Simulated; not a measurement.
K2O (anti-fluorite), relaxed and computed with several functionals (plane waves, PAW).

| functional | a (Å) | gap (eV) | B₀ by P(V) fit (GPa) |
|---|---|---|---|
| HSE06 | 6.396 | 3.09 | 31.1 |
| PBEsol | 6.335 | 1.87 | 30.9 |
| PBE | 6.478 | 1.72 | 27.0 |

All cells were relaxed under the symmetry of their starts (and spin orders); stability against distortions was not tested throughout.

Potentials: the later of the program's two PAW sets.

The program is a plane-wave DFT code.
